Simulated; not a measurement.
hypothetical PbTe (zinc blende)

```yaml
crystal:
  lattice:
    - [0.00000, 3.64220, 3.64220]
    - [3.64220, 0.00000, 3.64220]
    - [3.64220, 3.64220, 0.00000]
  atoms:
    - { symbol: Te, position: [0.75000, 0.75000, 0.75000] }
    - { symbol: Pb, position: [0.00000, 0.00000, 0.00000] }
```

The slice is a {100} plane (indices of the conventional cell) through the point (0.750, 0.750, 0.750) (fractional), spanned by u = [100] and v = [0 1 -1] in vectors of this cell: u (5.15 Å) and v (5.15 Å, at 90° to u). It covers one period; positions are fractions (u, v).

Level of theory: r2SCAN (plane waves to 500 eV, PAW, scalar-relativistic). k mesh 8×8×8. Inside the PAW spheres the values are not all-electron values, and peaks at nuclei hang on which shells count as valence. PbTe was placed on the zincblende prototype; in this space group it isn't among the measured cells at hand, so it is a hypothetical phase, unless it forms under other conditions; the measured ambient cells at hand have space group No. 225. PbTe was relaxed with its symmetry unable to fall. Spin-orbit coupling is left out, though Pb and Te are heavy.

### Question
Sketch the valence electron density on this plane as a map.

### Answer
| v \ u | 0.00 | 0.10 | 0.20 | 0.30 | 0.40 | 0.50 | 0.60 | 0.70 | 0.80 | 0.90 |
|---|---|---|---|---|---|---|---|---|---|---|
| 0.90 | 0.8 | 0.3 | -0.4 | -0.9 | -1.3 | -1.5 | -1.3 | -0.9 | -0.4 | 0.3 |
| 0.80 | -0.3 | -0.4 | -0.8 | -1.2 | -1.6 | -1.7 | -1.6 | -1.2 | -0.8 | -0.4 |
| 0.70 | -0.8 | -0.9 | -1.2 | -1.6 | -1.9 | -2.1 | -1.9 | -1.6 | -1.2 | -0.9 |
| 0.60 | -1.2 | -1.3 | -1.6 | -1.9 | -2.2 | -2.4 | -2.2 | -1.9 | -1.6 | -1.3 |
| 0.50 | -1.4 | -1.5 | -1.7 | -2.1 | -2.4 | -2.5 | -2.4 | -2.1 | -1.7 | -1.5 |
| 0.40 | -1.2 | -1.3 | -1.6 | -1.9 | -2.2 | -2.4 | -2.2 | -1.9 | -1.6 | -1.3 |
| 0.30 | -0.8 | -0.9 | -1.2 | -1.6 | -1.9 | -2.1 | -1.9 | -1.6 | -1.2 | -0.9 |
| 0.20 | -0.3 | -0.4 | -0.8 | -1.2 | -1.6 | -1.7 | -1.6 | -1.2 | -0.8 | -0.4 |
| 0.10 | 0.8 | 0.3 | -0.4 | -0.9 | -1.3 | -1.5 | -1.3 | -0.9 | -0.4 | 0.3 |
| 0.00 | 1.2 | 0.8 | -0.3 | -0.8 | -1.2 | -1.4 | -1.2 | -0.8 | -0.3 | 0.8 |

Values: log₁₀ of the valence density in e/Å³. The scale is logarithmic, as a density can span decades between atoms and voids.
